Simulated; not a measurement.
Hg₃Pd: distorted cells

These are results of an electronic-structure code, DFT PBEsol, scalar-relativistic, plane waves, PAW, not measurements.

Plane waves to 420 eV, a k mesh through Γ of 10×10×10 on the computed 4-atom cell and Gaussian smearing (0.10 eV); no spin polarisation.

Reference cell:

```
Hg Pd
1.0
     4.36495    0.00000    0.00000
     0.00000    4.36495    0.00000
     0.00000    0.00000    4.36495
Hg Pd
3 1
Direct
  0.50000 0.00000 0.50000
  0.00000 0.50000 0.50000
  0.50000 0.50000 0.00000
  0.00000 0.00000 0.00000
```

Each variant moves atoms of this cell by the vectors given, if any (Å), and then applies a symmetric strain (tensor components, Cartesian axes). The reference cell isn't relaxed at this level. Energies are per atom at zero smearing, counted from the lowest variant. Pressure is positive in compression.

1. strain (xx yy zz yz xz xy, %) 2.15 2.15 2.15 0.00 0.00 0.00
2. strain (xx yy zz yz xz xy, %) -2.11 -2.11 -2.11 0.00 0.00 0.00
3. strain (xx yy zz yz xz xy, %) -1.95 -1.95 -1.95 0.00 0.00 0.00

```csv
result,ΔE (meV/atom),P (GPa)
A,1.9,-3.27
B,114.1,-9.45
C,0.0,-2.85
```

Task: Which variant gave which result?

Result: A is 3, B is 1, C is 2. The pressure falls as the cell grows: from the smallest volume to the largest the variants are 2, 3, 1.

Spin–orbit coupling is left out, which can shift energies with elements as heavy as these.

Time and hardware: 3 timed runs behind this (PBEsol single point; inputs of 4 atoms) took 10 to 13 s of wall time each, on one thread (processor not recorded). The program was a development build.
